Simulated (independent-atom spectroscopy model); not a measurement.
**X-ray reflectivity of TiN / Nb / Si / In / SrTiO₃**

Model calculation of the specular X-ray reflectivity by Parratt recursion with Névot-Croce roughness and Henke factors; no beam divergence or background; θ is the grazing angle of incidence, not 2θ. Photon energy 10000 eV; layers from the top.

```
 layer  density (g/cm³)  thickness (nm)  roughness of its top (nm)
   TiN             4.65            55.9                       0.88
    Nb              7.6            3.05                       0.83
    Si             2.16              21                       0.72
    In             6.33            38.2                       0.43
SrTiO₃             5.12       substrate                       0.53
```

```tsv
θ (°)	log₁₀ R
0.06	-0.01
0.07	-0.01
0.08	-0.01
0.09	-0.02
0.1	-0.02
0.11	-0.02
0.12	-0.02
0.13	-0.02
0.14	-0.03
0.15	-0.03
0.16	-0.03
0.17	-0.04
0.18	-0.04
0.19	-0.05
0.2	-0.06
0.21	-0.06
0.22	-0.08
0.23	-0.10
0.24	-0.17
0.25	-0.44
0.26	-0.59
0.27	-0.67
0.28	-1.23
0.29	-0.70
0.3	-1.23
0.31	-1.28
0.32	-0.78
0.33	-1.09
0.34	-2.95
0.35	-1.22
0.36	-1.12
0.37	-1.65
0.38	-2.41
0.39	-2.22
0.4	-1.88
0.41	-1.71
0.42	-1.58
0.43	-1.90
0.44	-2.60
0.45	-1.68
0.46	-1.48
0.47	-1.64
0.48	-2.23
0.49	-2.29
0.5	-1.82
0.51	-1.87
0.52	-2.28
0.53	-2.92
0.54	-4.01
0.55	-2.94
0.56	-2.53
0.57	-2.22
0.58	-2.15
0.59	-2.48
0.6	-2.81
0.61	-2.30
0.62	-2.12
0.63	-2.20
0.64	-2.60
0.65	-3.09
```

The reflectivity stays below one half from 0.25° on. Away from its ends the grid shows 8 minima deeper than 0.02 in log₁₀ R, and log₁₀ R is -3.1 at 0.65°. Above the critical angle this step would barely resolve the fastest fringes.
